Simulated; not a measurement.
A starting guess for MgSe:

```
CELL_PARAMETERS angstrom
      3.86827     0.00000     0.00000
      0.00000     3.86827     0.00000
      0.00000     0.00000     6.81128
ATOMIC_POSITIONS crystal
  Mg 0.00000 0.50000 0.00000
  Mg 0.50000 0.00000 0.50000
  Se 0.00000 0.00000 0.25000
  Se 0.00000 0.00000 0.75000
```

Q: What pressure does the unnamed program at the PBEsol level (PAW) find here?

A: 3.2 GPa.

Q: Cell and atoms are relaxed under the start's symmetry. What changes?

A: The volume grows by 4.6 % and the energy changes by -25 meV/atom; space group P4_2/mmc. Structure at the end of this first relaxation, on a coarse k-mesh:
```
CELL_PARAMETERS angstrom
      3.87031     0.00000     0.00000
      0.00000     3.87031     0.00000
      0.00000     0.00000     7.11499
ATOMIC_POSITIONS crystal
  Mg 0.00000 0.50000 0.00000
  Mg 0.50000 0.00000 0.50000
  Se 0.00000 0.00000 0.25000
  Se 0.00000 0.00000 0.75000
```

A made-up cell: these elements were put on the sites of a structure type; neither database checked (COD, Materials Project) lists it. COD files the formula under space group No. 225, so this cell is another polymorph or a model. Its standing as an ambient phase is unchecked. The cell was relaxed with PBEsol under the symmetry of its start; whether a distortion lowers the energy is not shown.

Potentials: the later of the program's two PAW sets.
